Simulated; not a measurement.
AlBW:
```cif
data_Al4B4W4
_chemical_formula_sum 'W4 Al4 B4'
_space_group_name_H-M_alt 'Cmcm'
_space_group_IT_number 63
_space_group_name_Hall '-C 2c 2'
_cell_length_a 3.22088
_cell_length_b 13.99554
_cell_length_c 3.12051
_cell_angle_alpha 90.000
_cell_angle_beta 90.000
_cell_angle_gamma 90.000
loop_
_atom_site_label
_atom_site_type_symbol
_atom_site_symmetry_multiplicity
_atom_site_Wyckoff_symbol
_atom_site_fract_x
_atom_site_fract_y
_atom_site_fract_z
_atom_site_occupancy
W1 W 4 c 0.00000 0.09018 0.75000 1
Al1 Al 4 c 0.00000 0.69990 0.25000 1
B1 B 4 c 0.00000 0.53411 0.25000 1
```
(The calculation used a cell of 6 atoms; values per cell refer to that cell.)

Relaxed at zero pressure with DFT-PBE with PAW potentials.

### Question
The volume is raised by 6 % and shape and atoms relax at that volume. What pressure results, and how do the axes share the change?

### Answer
-11.5 GPa; a 1.9 %, b 2.5 %, c 1.6 %; the energy rises by 27 meV/atom.

### Question
Give the new structure.

### Answer

Space group Cmcm (No. 63); a = 3.2807 Å, b = 14.3418 Å, c = 3.1690 Å, α = β = γ = 90.00°

| atom | site | symmetry | x | y | z |
|---|---|---|---|---|---|
| W | 4c | m2m | 0.0000 | 0.0886 | 0.7500 |
| Al | 4c | m2m | 0.0000 | 0.6980 | 0.2500 |
| B | 4c | m2m | 0.0000 | 0.5332 | 0.2500 |

The phase is kept; no other phase was compared at this pressure.

The workflow started from an entry of the Crystallography Open Database (COD, 293 K). Its standing as an ambient phase is unchecked. The cell was relaxed with PBE under the symmetry of its start; its stability against distortions is not shown here. The run is not spin-polarised. Scalar-relativistic: spin–orbit coupling is off unless named, which matters more the heavier the elements.

Potentials: the later of the program's two PAW sets.
